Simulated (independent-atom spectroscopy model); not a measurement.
Model calculation of the specular X-ray reflectivity by Parratt recursion with Névot-Croce roughness and Henke factors; no beam divergence or background; θ is the grazing angle of incidence, not 2θ. Photon energy 8047.8 eV (λ = 1.5406 Å).

Question: A film of Ta lies on SiO₂ (density 2.2 g/cm³, roughness 0.61 nm). What thickness, density and surface roughness give this curve?

```csv
θ (°),log₁₀ R
0.08,-0.01
0.11,-0.02
0.14,-0.02
0.17,-0.03
0.2,-0.04
0.23,-0.04
0.26,-0.05
0.29,-0.06
0.32,-0.07
0.35,-0.08
0.38,-0.10
0.41,-0.12
0.44,-0.16
0.47,-0.26
0.5,-0.54
0.53,-0.90
0.56,-0.97
0.59,-1.45
0.62,-1.32
0.65,-1.59
0.68,-1.93
0.71,-1.63
0.74,-2.20
0.77,-2.22
0.8,-1.95
0.83,-2.57
0.86,-2.66
0.89,-2.24
0.92,-2.69
0.95,-3.37
0.98,-2.56
1.01,-2.75
1.04,-4.44
1.07,-3.00
1.1,-2.87
1.13,-3.64
1.16,-3.75
1.19,-3.12
1.22,-3.39
1.25,-5.64
1.28,-3.57
1.31,-3.44
1.34,-4.10
1.37,-4.40
1.4,-3.71
1.43,-3.86
1.46,-4.88
1.49,-4.23
1.52,-3.97
1.55,-4.36
1.58,-4.98
1.61,-4.32
1.64,-4.30
1.67,-4.84
1.7,-4.90
1.73,-4.53
1.76,-4.68
1.79,-5.19
1.82,-4.96
1.85,-4.80
```

Answer: The curve was made with thickness 38.3 nm, density 14.98 g/cm³ and roughness 0.95 nm. In a fit the fringe spacing fixes the thickness, the fringe contrast, and the critical angle where the film's is the higher one, the density, and the decay at high angle the roughness. Three successive clear minima on this grid, from 1.58° to 1.79°, give λ/(2Δsin θ) ≈ 42 nm without a refraction correction.
